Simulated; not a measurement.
HgS (cinnabar type, space group P3_221)

```yaml
crystal:
  lattice:
    - [4.46492, 0.00000, 0.00000]
    - [-2.23246, 3.86673, 0.00000]
    - [0.00000, 0.00000, 9.75823]
  atoms:
    - { symbol: Hg, position: [0.76921, 0.00000, 0.66667] }
    - { symbol: Hg, position: [0.00000, 0.76921, 0.33333] }
    - { symbol: Hg, position: [0.23079, 0.23079, 0.00000] }
    - { symbol: S, position: [0.44688, 0.00000, 0.16667] }
    - { symbol: S, position: [0.00000, 0.44688, 0.83333] }
    - { symbol: S, position: [0.55312, 0.55312, 0.50000] }
```

In each cell atom 4 (S, nearest neighbour Hg at 2.373 Å; its periodic images, 4.5 Å or more away, move with it) moves by s·(1.000, 0.000, 0.000) (along Cartesian x), the rest being held.

Computed with PBE (plane waves to 420 eV, PAW, scalar-relativistic). k mesh 7×7×3 (Γ-centred), Fermi-Dirac smearing 0.05 eV. Energies are smeared free energies. HgS was relaxed with its symmetry unable to fall. Spin-orbit coupling is left out, though Hg is heavy. The relaxed volume of HgS is well above the measured one; the method has no dispersion term. The zero of ΔE is the undisplaced structure.

```json
[
 {"s (Å)": "-0.470", "ΔE (meV/cell)": "1176"},
 {"s (Å)": "-0.376", "ΔE (meV/cell)": "withheld"},
 {"s (Å)": "-0.282", "ΔE (meV/cell)": "398"},
 {"s (Å)": "-0.188", "ΔE (meV/cell)": "169"},
 {"s (Å)": "-0.094", "ΔE (meV/cell)": "40"},
 {"s (Å)": "0.000", "ΔE (meV/cell)": "0"},
 {"s (Å)": "0.094", "ΔE (meV/cell)": "36"},
 {"s (Å)": "0.188", "ΔE (meV/cell)": "135"},
 {"s (Å)": "0.282", "ΔE (meV/cell)": "283"},
 {"s (Å)": "0.376", "ΔE (meV/cell)": "466"},
 {"s (Å)": "0.470", "ΔE (meV/cell)": "673"}
]
```

Q: Fit a polynomial form (powers 2, 3, 4) to the given rows and predict ΔE at s = -0.376.

A: Least squares on the 10 given rows: ΔE = (4314)·s² + (-2435)·s³ + (-591.1)·s⁴, in meV/cell with s in Å; root-mean-square residual 1.8 meV/cell. At -0.376 the fit gives 728 meV/cell; the calculation gives 732 meV/cell, so the interpolation is off by -4 (-0.5 %). The quadratic term alone would give 610 meV/cell.

(A displaced cell: forces are minus the slopes of the energy, force constants its curvatures, and phonons follow from these.)
